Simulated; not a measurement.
**How far is this Al₃Ga₂N₅ from the hull?**

Method: DFT PBE, scalar-relativistic, plane waves, PAW. Settings: cutoff 420 eV, Γ-centred meshes spaced at most about 0.3 Å⁻¹ (2π included), Gaussian smearing. No spin polarisation.

Energies over the elements count from the elements' standard structures at the same level (N₂ as a molecule), with no fitted energy shifts.

Temperature and zero-point effects are left out.

The competitors are the elements and 8 reference phases of this chemical system (from databases or known types: Al2GaN3, Al3Ga, Al3GaN4, AlGa3, AlGa3N4, AlGaN2, AlN, GaN), relaxed at the same level; other known phases may be missing.

The candidate was reached from: Al and Ga ordered on rock salt sites.

```
CELL_PARAMETERS angstrom
-1.46675 1.46675 10.41747
1.46675 -1.46675 10.41747
1.46675 1.46675 -10.41747
ATOMIC_POSITIONS crystal
Al 0.59685 0.59685 0.00000
Al 0.40315 0.40315 0.00000
Al 0.00000 0.00000 0.00000
Ga 0.19792 0.19792 0.00000
Ga 0.80209 0.80209 0.00000
N 0.69668 0.69668 0.00000
N 0.30332 0.30332 0.00000
N 0.90368 0.90368 0.00000
N 0.50000 0.50000 0.00000
N 0.09632 0.09632 0.00000
```

The lowest competing mixture at this composition:

```json
{"phase": "AlN", "space group": "P6_3mc (No. 186)", "source": "COD", "share of atoms": "0.6000", "ΔE_f (eV/atom)": "-1.368"}
{"phase": "GaN", "space group": "P6_3mc (No. 186)", "source": "Materials Project", "share of atoms": "0.4000", "ΔE_f (eV/atom)": "-0.443"}
```

Problem. What are the hull's energy here, the candidate's formation energy and its margin?

Solution. The hull lies at -0.998 eV/atom, the weighted sum of the last column. The candidate has -0.682 eV/atom, which is 0.32 eV/atom above it. The candidate matches no cell in the subsets of the Crystallography Open Database and the Materials Project at hand. The margin is far too high for a likely synthesis.
